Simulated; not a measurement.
Relaxation of a generated cell, BaF2 built in the AFLOW prototype A2B_tP6_129_ac_c (C38, as in Cu2Sb); 6 atoms in the cell, which starts as P4/nmm, origin choice 1 (No. 129), tP6; a = 4.133 Å, b = 4.133 Å, c = 6.306 Å, α = 90.00°, β = 90.00°, γ = 90.00°. Calculation: PBEsol (plane waves to 420 eV, PAW, scalar-relativistic). Γ-centred k-mesh 6×6×4 on the run's cell (coarser than for final values), Fermi–Dirac smearing 0.05 eV. This is the first round of the run.

The optimiser's lines from the output (shortened; P is positive under compression):

```
relax step   1: F+E_penalty+E_count = -14935.60870511 eV  Δ(F+E_penalty+E_count) = +0.000e0 eV  max|allowed force component| = 4.453e0 eV/Å  Δτ_max = 0.0000 Å  P = -6.651 GPa  Ω = 107.704 Å³  (7 SCF iters, dr2 threshold 1.00e-7 eV, accepted)
relax step   2: F+E_penalty+E_count = -14937.57648376 eV  Δ(F+E_penalty+E_count) = -1.968e0 eV  max|allowed force component| = 2.394e0 eV/Å  Δτ_max = 0.1988 Å  P = -3.260 GPa  Ω = 105.079 Å³  (8 SCF iters, dr2 threshold 6.00e-7 eV, accepted)
relax step   3: F+E_penalty+E_count = -14938.52248209 eV  Δ(F+E_penalty+E_count) = -9.460e-1 eV  max|allowed force component| = 8.391e-1 eV/Å  Δτ_max = 0.1994 Å  P = +2.207 GPa  Ω = 102.808 Å³  (8 SCF iters, dr2 threshold 6.00e-7 eV, accepted)
relax step   4: F+E_penalty+E_count = -14938.77487835 eV  Δ(F+E_penalty+E_count) = -2.524e-1 eV  max|allowed force component| = 2.978e-1 eV/Å  Δτ_max = 0.1950 Å  P = +1.319 GPa  Ω = 104.835 Å³  (6 SCF iters, dr2 threshold 6.00e-7 eV, accepted)
relax step   5: F+E_penalty+E_count = -14938.81509579 eV  Δ(F+E_penalty+E_count) = -4.022e-2 eV  max|allowed force component| = 1.358e-1 eV/Å  Δτ_max = 0.1137 Å  P = +0.231 GPa  Ω = 106.513 Å³  (7 SCF iters, dr2 threshold 6.00e-7 eV, accepted)
relax step   6: F+E_penalty+E_count = -14938.82350418 eV  Δ(F+E_penalty+E_count) = -8.408e-3 eV  max|allowed force component| = 7.330e-2 eV/Å  Δτ_max = 0.0177 Å  P = +0.095 GPa  Ω = 106.122 Å³  (6 SCF iters, dr2 threshold 6.00e-7 eV, accepted)
relax step   7: F+E_penalty+E_count = -14938.82379733 eV  Δ(F+E_penalty+E_count) = -2.932e-4 eV  max|allowed force component| = 2.735e-2 eV/Å  Δτ_max = 0.0063 Å  P = -0.103 GPa  Ω = 106.337 Å³  (5 SCF iters, dr2 threshold 3.82e-7 eV, accepted)
relax step   8: F+E_penalty+E_count = -14938.82476138 eV  Δ(F+E_penalty+E_count) = -9.640e-4 eV  max|allowed force component| = 1.994e-3 eV/Å  Δτ_max = 0.0025 Å  P = +0.019 GPa  Ω = 106.071 Å³  (6 SCF iters, dr2 threshold 4.67e-8 eV, accepted)
relax step   9: F+E_penalty+E_count = -14938.82462865 eV  Δ(F+E_penalty+E_count) = +1.327e-4 eV  max|allowed force component| = 8.213e-5 eV/Å  Δτ_max = 0.0006 Å  P = +0.001 GPa  Ω = 106.115 Å³  (6 SCF iters, dr2 threshold 1.24e-9 eV, accepted)
relax step  10: F+E_penalty+E_count = -14938.83195468 eV  Δ(F+E_penalty+E_count) = -7.326e-3 eV  max|allowed force component| = 7.460e-4 eV/Å  Δτ_max = 0.0000 Å  P = +0.062 GPa  Ω = 106.115 Å³  stress off target by 5.50e-1 GPa  SCF on the basis re-selected at this cell (its energy is not comparable with the rows above)  (8 SCF iters)
relax step  11: F+E_penalty+E_count = -14938.83473194 eV  Δ(F+E_penalty+E_count) = -2.777e-3 eV  max|allowed force component| = 8.611e-3 eV/Å  Δτ_max = 0.0042 Å  P = +0.032 GPa  Ω = 105.880 Å³  (5 SCF iters, dr2 threshold 6.00e-7 eV, accepted)
relax step  12: F+E_penalty+E_count = -14938.83451100 eV  Δ(F+E_penalty+E_count) = +2.209e-4 eV  max|allowed force component| = 2.595e-4 eV/Å  Δτ_max = 0.0008 Å  P = -0.002 GPa  Ω = 105.957 Å³  (6 SCF iters, dr2 threshold 3.00e-9 eV, accepted)
relax step  13: F+E_penalty+E_count = -14938.83416154 eV  Δ(F+E_penalty+E_count) = +3.495e-4 eV  max|allowed force component| = 2.818e-4 eV/Å  Δτ_max = 0.0000 Å  P = -0.008 GPa  Ω = 105.957 Å³  stress off target by 5.49e-2 GPa  SCF on the basis re-selected at this cell (its energy is not comparable with the rows above)  (7 SCF iters)
relax step  14: F+E_penalty+E_count = -14938.83436326 eV  Δ(F+E_penalty+E_count) = -2.017e-4 eV  max|allowed force component| = 1.863e-3 eV/Å  Δτ_max = 0.0005 Å  P = +0.006 GPa  Ω = 105.904 Å³  (5 SCF iters, dr2 threshold 7.53e-9 eV, accepted)
relax step  15: F+E_penalty+E_count = -14938.83426208 eV  Δ(F+E_penalty+E_count) = +1.012e-4 eV  max|allowed force component| = 1.886e-3 eV/Å  Δτ_max = 0.0000 Å  P = +0.004 GPa  Ω = 105.904 Å³  stress off target by 1.41e-2 GPa  SCF on the basis re-selected at this cell (its energy is not comparable with the rows above)  (7 SCF iters)
```

From the first to the last row the energy changes by -0.54 eV/atom and the volume by -1.7 %. The last row is marked as not comparable with the walk above it, whose basis was carried along; it does compare with step 1, since both stand on a basis selected at the nominal cutoff for their own cell.

Later rounds, restarted from the end of this one on a renewed k-mesh, logged 2 more steps and released under 1 meV/atom more. The final structure after all rounds: P4/nmm, origin choice 1 (No. 129), tP6; a = 3.980 Å, b = 3.980 Å, c = 6.685 Å, α = 90.00°, β = 90.00°, γ = 90.00°. Between re-selections the logged energies stand on a plane-wave basis carried along with the cell. No spin polarisation in the result.

The run could not lose the symmetry of its start: the end is stationary, and may be a saddle point rather than a minimum.

The relaxed structure here is a generated cell of BaF2: the first start was made by placing the elements on the sites of a structure type, and the end was not matched to a known phase here, so it may be hypothetical. Known forms of BaF2 include space group No. 225.
